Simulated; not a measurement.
**Fields on a plane of ZnSnP2 (chalcopyrite)**

```
ZnSnP2
1.0
   -2.85117     2.85117     5.71777
    2.85117    -2.85117     5.71777
    2.85117     2.85117    -5.71777
Zn Sn P
2 2 4
Cartesian
  0.00000   2.85117   2.85889
  0.00000   0.00000   0.00000
  2.85117   0.00000   2.85889
  0.00000   0.00000   5.71777
  1.42559   1.29881  -1.42944
  1.42559   1.55236   4.28833
  1.55236  -1.42559   7.14722
  1.29881   4.27676   1.42944
```

The slice is a (1 0 -1) plane (indices of the conventional cell) through the point (0.875, 0.353, 0.978) (fractional), spanned by u = [101] and v = [121] in vectors of this cell: u (5.70 Å) and v (12.78 Å, at 90° to u). It covers one period; positions are fractions (u, v).

Atoms on it: P at (0.00, 0.00); P at (0.50, 0.50). Other atoms lie within 1 Å of the plane.

Level of theory: PBE (plane waves to 420 eV, PAW, scalar-relativistic). k mesh 8×8×8. Near the nuclei the fields are pseudised (PAW); where an atom keeps semicore shells as valence, they peak there. Relaxed ZnSnP2 has the space group of a phase filed in the COD or a table of measured cells, and wasn't matched to it further. ZnSnP2 was relaxed with its symmetry unable to fall.

```
|xxxx  ##%%@@@@@@@@##  xx|
|xx  --::==##@@@@@@%%**  |
|**==xxxxxx==%%@@@@@@%%##|
|%%::xxxxxx::##@@@@@@@@@@|
|%%==xxxxxx--##%%@@@@@@@@|
|%%##--  --**##%%%%%%%%%%|
|****####%%%%%%##++==++**|
|--==##@@@@@@##==      ::|
|--++%%@@@@@@##  xxxxxx  |
|++##@@@@@@@@**  xxxxxx  |
|##%%@@@@@@%%**::  xx  ::|
|%%@@@@@@**  xx  ....--**|
|@@@@@@%%  xxxxxx  **##%%|
|@@@@@@##xxxxxxxxxx##@@@@|
|@@@@@@##  xxxxxx  ##%%@@|
|@@@@@@%%**  xx  --::==##|
|%%@@@@@@%%##**==xxxxxx==|
|##@@@@@@@@@@%%::xxxxxx::|
|##%%@@@@@@@@%%==xxxxxx--|
|##%%%%%%%%%%%%##--  --**|
|%%##++==++******####%%%%|
|##==      ::--==##@@@@@@|
|##  xxxxxx  --++%%@@@@@@|
|**  xxxxxx  ++##@@@@@@@@|
|**::  xx  ::##%%@@@@@@%%|
|xx  ....--**%%@@@@@@**  |
|xxxx  **##%%@@@@@@%%  xx|
|xxxxxx##@@@@@@@@@@##xxxx|
```
Scale: ten equal steps from -1.00 (start of ' ') to 7.04 (end of '@'), in the order ' .:-=+*#%@'. Values: electrostatic potential energy of an electron, from the cell's mean, in eV. The map has 12 points along u (two characters each, u = 0 at the left) and 28 along v (v = 0 in the bottom row). Points within 1 Å of a nucleus are blanked (x), as the pseudised field means little there. Values under -1 eV are set to -1. The zero, the cell's mean, hangs on the PAW cores.

```
|449955110000000000002222|
|445533110000000000000011|
|111100001100000000000000|
|000011000011110000000000|
|000011000022221100000000|
|111111001122111100000000|
|221111000000000000000011|
|111100000000000000001111|
|110000000000000000001111|
|000000000000000000000011|
|000000000011111100000000|
|000000002244442211000000|
|000000114488443322000000|
|000000114455005544110000|
|000000002222449955110000|
|000000000011445533110000|
|000000000000111100001100|
|110000000000000011000011|
|221100000000000011000022|
|111100000000111111001122|
|000000000011221111000000|
|000000001111111100000000|
|000000001111110000000000|
|000000000011000000000000|
|111100000000000000000011|
|442211000000000000002244|
|443322000000000000114488|
|005544110000000000114455|
```
Scale: ten equal steps from 0.000 (start of '0') to 0.090 (end of '9'), in the order '0123456789'. Values: density of the highest valence band (whole band, smooth part) in e/Å³. The map has 12 points along u (two characters each, u = 0 at the left) and 28 along v (v = 0 in the bottom row).
